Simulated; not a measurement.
In plane-wave PAW PBE+D3(BJ), S in the monoclinic phase (P2/c; Pearson symbol mP32) relaxes to a = 8.122 Å, b = 13.095 Å, c = 8.988 Å, β = 122.0°. S on 4g has 2 nearest neighbours from 2.07 Å (bent); S on 4g has 2 nearest neighbours from 2.06 Å (bent); S on 4g has 2 nearest neighbours from 2.06 Å (bent); S on 4g has 2 nearest neighbours from 2.06 Å (bent).

The Kohn–Sham gap is 2.00 eV (indirect).

The first step of the workflow began from a Materials Project structure, measured or hypothetical; the Crystallography Open Database files this formula in space group No. 13, but the cells were not matched. It is not the phase usual at ambient conditions (space group No. 70). The cell was relaxed with PBE+D3(BJ) under the symmetry of its start; its stability against distortions is not shown here.

Potentials: the later of the program's two PAW sets.
